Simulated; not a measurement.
## Li3Sb, first-principles data

Li3Sb:
```
Li3Sb
1.0
    0.00000     3.27246     3.27246
    3.27246     0.00000     3.27246
    3.27246     3.27246     0.00000
Li Sb
3 1
Direct
  0.50000   0.50000   0.50000
  0.75000   0.75000   0.75000
  0.25000   0.25000   0.25000
  0.00000   0.00000   0.00000
```

Space group Fm-3m (No. 225); conventional cell a = b = c = 6.5449 Å, α = β = γ = 90.00°.

Method: r²SCAN (plane waves, PAW). Structure relaxed to zero pressure with the same functional. Other levels are named where they apply.

Cell and energy:

| Quantity | Result |
|---|---|
| Volume per atom | 17.52 Å³ |
| Density | 3.38 g/cm³ |
| Formation energy from the elements (no fitted shifts) | -0.73 eV/atom |

Electronic structure:

| Quantity | Result |
|---|---|
| Band gap | 1.10 eV (indirect) |
| Valence-band maximum | on the K–Γ line, 83 % of the way from K |
| Conduction-band minimum | at X (3 equivalent valleys) |
| Smallest direct gap on the standard path | 3.01 eV |
| Electron effective mass | 0.27, 0.27, 0.75 mₑ (principal values) |
| Electron effective mass with spin–orbit coupling | 0.27, 0.27, 0.75 mₑ (principal values) |
| Weight of the conduction-edge state by species (Voronoi cells) | Li 82 %, Sb 18 % |
| Hole effective mass | 0.14, 0.36, 4.0 mₑ (principal values) |
| Hole effective mass with spin–orbit coupling, band 1 of 2 at the edge | 0.29 along [100], 0.71 along [110], 0.94 along [111] (mₑ) |
| Hole effective mass with spin–orbit coupling, band 2 of 2 at the edge | 0.25 along [100], 0.16 along [110], 0.16 along [111] (mₑ) |
| Weight of the valence-edge state by species (Voronoi cells) | Sb 65 %, Li 35 % |
| HSE06 gap on the r²SCAN cell | 1.19 eV |
| Gap with spin–orbit coupling | 0.91 eV |

Mechanics:

| Property | Value |
|---|---|
| Bulk modulus (Birch–Murnaghan fit) | 33.7 GPa |
| Pressure derivative B′ | 3.8 |
| Elastic constants (relaxed ions, GPa) | C11 = 48.7, C12 = 26.1, C44 = 50.5 |
| Mechanical stability | stable (all eigenvalues of C positive) |
| Hill bulk and shear moduli | 33.6 and 28.0 GPa |
| Young's modulus | 65.7 GPa |
| Poisson's ratio | 0.17 |
| Debye temperature from the elastic constants | 363 K |

Phonons:

| Quantity | Result |
|---|---|
| Highest zone-centre frequency (without LO–TO term) | 10.11 THz |
| Zone-centre stability | no imaginary mode at Γ |

Charges:

| Property | Value |
|---|---|
| Bader charges | Li +0.85 to +0.88, Sb -2.58 e |

The workflow started from a Materials Project entry (that database holds measured and hypothetical structures alike); the Crystallography Open Database files this formula in space group No. 225, but the cells were not matched. Its standing as an ambient phase is unchecked. Symmetry was held in the r²SCAN relaxation. The references are the lowest solids computed at this level, not always the standard phases. Scalar-relativistic: spin–orbit coupling is off unless named, which matters more the heavier the elements.

Potentials: the later of the program's two PAW sets.
